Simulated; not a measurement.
Relaxed-ion elastic tensor of WN in space group P-6m2 (No. 187; W on 1a, N on 1f) in GPa (Voigt order), the unnamed program at the r²SCAN level (PAW); density 16.14 g/cm³, 10.18 Å³ per atom.

```csv
,1,2,3,4,5,6
1,682,201,282,0.0,0.0,0.0
2,201,682,282,0.0,0.0,0.0
3,282,282,721,0.0,0.0,0.0
4,0.0,0.0,0.0,124,0.0,0.0
5,0.0,0.0,0.0,0.0,124,0.0
6,0.0,0.0,0.0,0.0,0.0,241
```

Task: Is the crystal mechanically stable?

Result: Yes: the smallest eigenvalue of C is 124 GPa.

Task: Work out the Voigt, Reuss and Hill averages.

Result: K_V = 402, K_R = 399, K_H = 400; G_V = 186, G_R = 170, G_H = 178 GPa.

Task: Give Young's modulus, Poisson's ratio, Pugh's ratio and the universal anisotropy index.

Result: E = 9KG/(3K + G) = 464 GPa; ν = 0.31; K/G = 2.25 (ductile by the Pugh limit of 1.75); A_U = 5G_V/G_R + K_V/K_R − 6 = 0.48.

Task: Estimate the sound speeds and the Debye temperature.

Result: v_l = √((K + 4G/3)/ρ) = 6280 m/s, v_t = √(G/ρ) = 3320 m/s, mean 3710 m/s; Θ = (h/k)(3n/4πV)^(1/3) v_m = 509 K.

Task: Solve the Christoffel equation for the three sound speeds along x, y, z.

Result: Eigenvalues of C_ijkl n_j n_l equal ρv². In km/s, slowest first: x 2.77, 3.86, 6.50; y 2.77, 3.86, 6.50; z 2.77, 2.77, 6.68.

Task: How much does each axis shrink under pressure?

Result: Linear compressibilities β_i = Σ_j S_ij (j = 1 to 3): x 0.92, y 0.92, z 0.67 per TPa.

The cell is a constructed one: a structure type filled with these elements; the Crystallography Open Database files this formula in space group No. 187, but the cells were not matched. Its standing as an ambient phase is unchecked. Symmetry was held in the r²SCAN relaxation; whether a distortion lowers the energy is not shown. The run is not spin-polarised. As this level gives no gap, shear constants depend on the k-mesh and smearing (Fermi–Dirac, 0.1 eV here). On the denser mesh and wider smearing of the elastic run this cell carries a stress of 0.3 GPa. Spin–orbit coupling is left out wherever it is not named.

Potentials: the later of the program's two PAW sets.
